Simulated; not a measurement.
CdI$_{2}$:
```cif
data_Cd2I4
_chemical_formula_sum 'Cd2 I4'
_space_group_name_H-M_alt 'P 1'
_space_group_IT_number 1
_cell_length_a 4.16333
_cell_length_b 4.16333
_cell_length_c 13.31439
_cell_angle_alpha 90.000
_cell_angle_beta 90.000
_cell_angle_gamma 120.000
loop_
_space_group_symop_operation_xyz
  'x, y, z'
loop_
_atom_site_label
_atom_site_type_symbol
_atom_site_fract_x
_atom_site_fract_y
_atom_site_fract_z
_atom_site_occupancy
Cd1 Cd 0.33333 0.66667 0.49996 1
Cd2 Cd 0.66667 0.33333 0.99996 1
I1 I 0.00000 0.00000 0.62707 1
I2 I 0.00000 0.00000 0.12707 1
I3 I 0.66667 0.33333 0.37298 1
I4 I 0.33333 0.66667 0.87298 1
```

Relaxed with LDA.

**Question.** Tabulate the valence density and the electron localisation function along the shortest Cd–I contact (2.94 Å), DFT-LDA with PAW potentials.

**Answer.** 

```
distance from Cd (Å)  density (e/Å³)   ELF
--------------------  --------------  ----
0.29                           18.49  0.78
0.44                           11.76  0.64
0.59                            6.22  0.52
0.73                            2.77  0.42
0.88                            1.13  0.31
1.03                            0.53  0.20
1.18                            0.32  0.15
1.32                            0.27  0.22
1.47                            0.28  0.42
1.62                            0.35  0.64
1.76                            0.48  0.70
1.91                            0.68  0.67
2.06                            0.95  0.63
2.20                            1.60  0.56
2.35                            4.21  0.43
2.50                            9.20  0.26
2.64                           14.39  0.17
```

The density is the valence pseudo-density with augmentation charge, so density and ELF within about 1 Å of a nucleus are not all-electron values.

Space group P6_3mc. The first step of the workflow began from a Materials Project structure, measured or hypothetical; the Crystallography Open Database files this formula in space group No. 186, but the cells were not matched. Its standing as an ambient phase is unchecked. The cell was relaxed with LDA under the symmetry of its start; whether a distortion lowers the energy is not shown. A crystal of weakly bound layers computed without a dispersion correction: the cell and the soft elastic constants depend strongly on that. Scalar-relativistic: spin–orbit coupling is off unless named, which matters more the heavier the elements.

Potentials: the later of the program's two PAW sets.
